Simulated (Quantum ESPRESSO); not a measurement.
Field gradients of SrBr2 from the PAW reconstruction of the field gradient on a scalar-relativistic PBE ground state (a modified build of Quantum ESPRESSO, JTH datasets). The input of pw.x:

```
&CONTROL
  calculation = 'scf'
  prefix = 'x'
  pseudo_dir = './pseudo'
  outdir = './out'
  tprnfor = .true.
/
&SYSTEM
  ibrav = 0
  nat = 12
  ntyp = 2
  ecutwfc = 40
  ecutrho = 160
  occupations = 'fixed'
  nbnd = 52
/
&ELECTRONS
  conv_thr = 1e-11
/
ATOMIC_SPECIES
Sr 87.620 Sr.GGA_PBE-JTH.UPF
Br 79.904 Br.GGA_PBE-JTH.UPF
CELL_PARAMETERS angstrom
   11.395910000000     0.000000000000     0.000000000000
    0.000000000000     4.737530000000     0.000000000000
    0.000000000000     0.000000000000     7.833410000000
ATOMIC_POSITIONS crystal
Sr     0.831640000000     0.250000000000     0.131370000000
Sr     0.168360000000     0.750000000000     0.868630000000
Sr     0.668360000000     0.750000000000     0.631370000000
Sr     0.331640000000     0.250000000000     0.368630000000
Br     0.391180000000     0.750000000000     0.622090000000
Br     0.608820000000     0.250000000000     0.377910000000
Br     0.108820000000     0.250000000000     0.122090000000
Br     0.891180000000     0.750000000000     0.877910000000
Br     0.125970000000     0.250000000000     0.625100000000
Br     0.874030000000     0.750000000000     0.374900000000
Br     0.374030000000     0.750000000000     0.125100000000
Br     0.625970000000     0.250000000000     0.874900000000
K_POINTS automatic
2 5 3 0 0 0
```
The cell comes from the Materials Project (a computed structure). It is SrBr2 in Pnma; whether this form has been observed was not checked. Stability against distortions was not tested.

Vzz is the sum of three terms, each taken along its main axis: the smooth valence density, the ions (nucleus and frozen core) with the augmentation charges of all other spheres, and the all-electron minus smooth density in the atom's own sphere. The split hangs on the datasets.  Cores are frozen. Against all-electron runs on small test molecules, this scheme's |Vzz| missed by −5 % on Br. Sr had no test against all-electron runs.

```
site                       smooth valence density  ions and other spheres  own sphere  Vzz (a.u.)
-------------------------  ----------------------  ----------------------  ----------  ----------
Sr (atoms 1, 2, 3, 4)                       0.001                   0.000         [?]         [?]
Br1 (atoms 5, 6, 7, 8)                     -0.054                   0.062         [?]         [?]
Br2 (atoms 9, 10, 11, 12)                   0.057                  -0.069         [?]         [?]
```

What belongs in the gaps?


- Sr (atoms 1, 2, 3, 4), own sphere: 0.147
- Sr (atoms 1, 2, 3, 4), Vzz (a.u.): 0.148
- Br1 (atoms 5, 6, 7, 8), own sphere: 0.335
- Br1 (atoms 5, 6, 7, 8), Vzz (a.u.): 0.343
- Br2 (atoms 9, 10, 11, 12), own sphere: -0.520
- Br2 (atoms 9, 10, 11, 12), Vzz (a.u.): -0.533
